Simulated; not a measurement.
GeS:
```xyz
8
Lattice="8.3350 0.0000 0.0000 0.0000 3.5888 0.0000 0.0000 0.0000 5.8531" Properties=species:S:1:pos:R:3 pbc="T T T"
Ge     4.3047     0.8972     4.4200
Ge     0.1372     0.8972     4.3596
Ge     4.0303     2.6916     1.4331
Ge     8.1978     2.6916     1.4935
S      6.9271     0.8972     0.4751
S      2.7596     0.8972     2.4515
S      1.4079     2.6916     5.3780
S      5.5754     2.6916     3.4016
```

Relaxed with r²SCAN. Special points in fractions of this cell's reciprocal vectors: Γ (0.000, 0.000, 0.000); X (0.500, 0.000, 0.000); S (0.500, 0.500, 0.000); Y (0.000, 0.500, 0.000); Z (0.000, 0.000, 0.500); U (0.500, 0.000, 0.500); R (0.500, 0.500, 0.500); T (0.000, 0.500, 0.500).

Question: List the band energies nearest the valence-band maximum at these points for r²SCAN in a plane-wave PAW code.

Answer: In eV from the valence-band maximum; about four levels below and three above (degenerate sets whole), none deeper than 8.9 eV; points with the same levels are listed once.

| k | below | above |
|---|---|---|
| Γ | -2.08 -1.93 -0.79 0.00 | 1.93 1.99 2.54 |
| X | -1.55 -1.55 -0.22 -0.22 | 1.39 1.39 2.85 2.85 |
| S | -2.58 -2.58 -2.58 -2.58 | 1.34 1.34 1.34 1.34 |
| Y | -2.88 -2.88 -2.10 -2.10 | 2.36 2.36 2.40 2.40 |
| Z | -1.76 -1.76 -1.30 -1.30 | 1.24 1.24 1.99 1.99 |
| U | -1.56 -1.56 -1.35 -1.35 | 1.16 1.16 2.46 2.46 |
| R | -1.78 -1.78 -1.78 -1.78 | 2.70 2.70 2.70 2.70 |
| T | -2.10 -2.10 -1.56 -1.56 | 1.35 1.35 2.62 2.62 |

Space group Pnma. The cell was relaxed with r²SCAN under the symmetry of its start. The volume moved by 57 % from the start of the relaxation. Scalar-relativistic: spin–orbit coupling is off unless named, which matters more the heavier the elements.

Potentials: the later of the program's two PAW sets.
